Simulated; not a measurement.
BeO (wurtzite, P6_3mc) at seven volumes, LDA (plane waves, PAW), shape and atoms relaxed at each. One row is withheld.

```json
[
 {"V (Å³/atom)": "6.057", "P (GPa)": "26.02", "gap on the k-mesh (eV)": "8.99"},
 {"V (Å³/atom)": "6.257", "P (GPa)": "16.07", "gap on the k-mesh (eV)": "8.62"},
 {"V (Å³/atom)": "6.457", "P (GPa)": "7.46", "gap on the k-mesh (eV)": "8.27"},
 {"V (Å³/atom)": "6.656", "P (GPa)": "-0.01", "gap on the k-mesh (eV)": "7.94"},
 {"V (Å³/atom)": "6.856", "P (GPa)": "-6.49", "gap on the k-mesh (eV)": "7.62"},
 {"V (Å³/atom)": "7.056", "P (GPa)": "?", "gap on the k-mesh (eV)": "?"},
 {"V (Å³/atom)": "7.255", "P (GPa)": "-17.00", "gap on the k-mesh (eV)": "7.04"}
]
```

**Question.** Fit the shown pressures and predict the withheld one.

**Answer.** P = (3/2)B₀(x^(7/2) − x^(5/2))[1 + (3/4)(B′ − 4)(x − 1)] with x = (V₀/V)^(2/3). Least squares on the six rows gives V₀ = 6.656 Å³/atom, B₀ = 232 GPa, B′ = 3.71. At V = 7.056, x = 0.9618 and P = -12.15 GPa. The run itself gave -12.12 GPa.

**Question.** Do the same for the gap.

**Answer.** A parabola in y = ln(V/V₀) gives E_g = 7.94 + (-10.8)y + (4)y² eV; at y = 0.0584 that is 7.32 eV. The run gave 7.33 eV.

The LDA relaxation kept the symmetry of its start; phonons on a q-mesh show no instability.

Potentials: the earlier of the program's two PAW sets. The files were generated under PBE; for other functionals the program regenerates the frozen cores, and for LDA and PBEsol the local potential too.
